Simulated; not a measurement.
The relaxed structure here is a generated cell of ZrCl: the first start was made by placing the elements on the sites of a structure type, and the end was not matched to a known phase here, so it may be hypothetical.

One stationary structure of ZrCl. Method: PBEsol (plane waves to 420 eV, PAW, scalar-relativistic).

```
CELL_PARAMETERS angstrom
      3.20635     0.00000     0.00000
     -1.60318     2.77678     0.00000
      0.00000     0.00000    15.94977
ATOMIC_POSITIONS crystal
  Zr 0.33333 0.66667 0.13105
  Zr 0.66667 0.33333 0.63105
  Zr 0.66667 0.33333 0.86895
  Zr 0.33333 0.66667 0.36895
  Cl 0.00000 0.00000 0.00000
  Cl 0.00000 0.00000 0.50000
  Cl 0.33333 0.66667 0.75000
  Cl 0.66667 0.33333 0.25000
```

**Question.** Find the space group and the Wyckoff positions (tolerance 0.01 Å).

**Answer.** Space group P6₃/mmc (No. 194); a = b = 3.2064 Å, c = 15.9498 Å, α = β = 90.00°, γ = 120.00°

```
atom  site  symmetry       x       y       z
----  ----  --------  ------  ------  ------
Zr      4f       3m.  0.3333  0.6667  0.1311
Cl      2a      -3m.  0.0000  0.0000  0.0000
Cl      2d      -6m2  0.6667  0.3333  0.2500
```

**Question.** Give the shortest distances between elements (the closest pairs, up to four, under 3.6 Å).

**Answer.** Cl–Zr 2.65 Å; Zr–Zr 3.21 Å; Cl–Cl 3.21 Å.

| Item | Result |
|---|---|
| Volume per atom | 17.75 Å³ |
| Band gap | no gap (metallic) |
| Density of states at the Fermi level | about 0.85 states/eV/atom (0.05 eV Fermi–Dirac broadening, 17×17×3 k-mesh) |

No spin polarisation in the result. The d or f electrons are treated with no Hubbard U.

The run could not lose the symmetry of its start, so the end can be a saddle point.
